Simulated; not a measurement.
# Computed properties of YTiGe

YTiGe:
```cif
data_Ge2Ti2Y2
_chemical_formula_sum 'Y2 Ti2 Ge2'
_space_group_name_H-M_alt 'P 1'
_space_group_IT_number 1
_cell_length_a 4.06154
_cell_length_b 4.06154
_cell_length_c 7.68754
_cell_angle_alpha 90.000
_cell_angle_beta 90.000
_cell_angle_gamma 90.000
loop_
_space_group_symop_operation_xyz
  'x, y, z'
loop_
_atom_site_label
_atom_site_type_symbol
_atom_site_fract_x
_atom_site_fract_y
_atom_site_fract_z
_atom_site_occupancy
Y1 Y 0.00000 0.50000 0.34361 1
Y2 Y 0.50000 0.00000 0.65639 1
Ti1 Ti 0.50000 0.50000 0.00000 1
Ti2 Ti 0.00000 0.00000 0.00000 1
Ge1 Ge 0.50000 0.00000 0.24279 1
Ge2 Ge 0.00000 0.50000 0.75721 1
```
The run is spin-polarised; directions of the spins, atom by atom: 0 0 ↑ ↑ 0 0.

Space group P4/nmm (No. 129); conventional cell a = b = 4.062 Å, c = 7.688 Å, α = β = γ = 90.00°.

Method: PBE in a plane-wave PAW code. Geometry: relaxed at this level of theory. Other levels are named where they apply.

**Cell and energy**

Volume per atom: 21.14 Å³
Density: 5.48 g/cm³
Formation energy from the elements (no fitted shifts): -0.72 eV/atom

**Electronic structure**

* **Electronic character**: metallic (no gap)
* **Density of states at the Fermi level**: 0.71 states/eV per atom (mean over ±0.08 eV)

**Magnetism**

- Magnetic order = ferrimagnetic
- Net moment = 0.08 μB per atom

The first step of the workflow began from a Materials Project structure, measured or hypothetical; the Crystallography Open Database files this formula in space group No. 129, but the cells were not matched. Its standing as an ambient phase is unchecked. The PBE relaxation kept the symmetry of its start, as lowered by the spin order; its stability against distortions is not shown here. The final state is ferrimagnetic, the only order run, not a proven ground state. Point labels and valley counts follow the cell and symmetry of the run, lower than the named group. The references are the lowest solids computed at this level, not always the standard phases. Spin–orbit coupling is left out wherever it is not named.

Potentials: the earlier of the program's two PAW sets.
